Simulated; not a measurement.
Crystals of one structure type (wurtzite), relaxed and computed with plane-wave PAW r²SCAN; HSE06 gaps on those cells.

| crystal | a (Å) | V (Å³/atom) | electron conductivity mass (mₑ) | ε∞ | HSE06 gap (eV) | Θ_D (K) |
|---|---|---|---|---|---|---|
| BN | 2.543 | 5.89 | 0.40 | 4.46 | 6.52 | 1940 |
| AlN | 3.107 | 10.40 | 0.30 | 4.21 | 5.60 | 963 |
| GaN | 3.183 | 11.37 | 0.18 | 5.42 | 3.20 | 636 |
| GaAs | 3.993 | 22.73 | 0.055 | 11.0 | 1.36 | 348 |

Not the usual ambient phase: wurtzite BN (usually layered hexagonal) and wurtzite GaAs (usually zincblende). All cells were relaxed under the symmetry of their starts (and spin orders); stability against distortions was not tested throughout. Scalar-relativistic: spin–orbit coupling is off unless named, which matters more the heavier the elements.

Potentials: the earlier of the program's two PAW sets. The files were generated under PBE; for other functionals the program regenerates the frozen cores, and for LDA and PBEsol the local potential too.
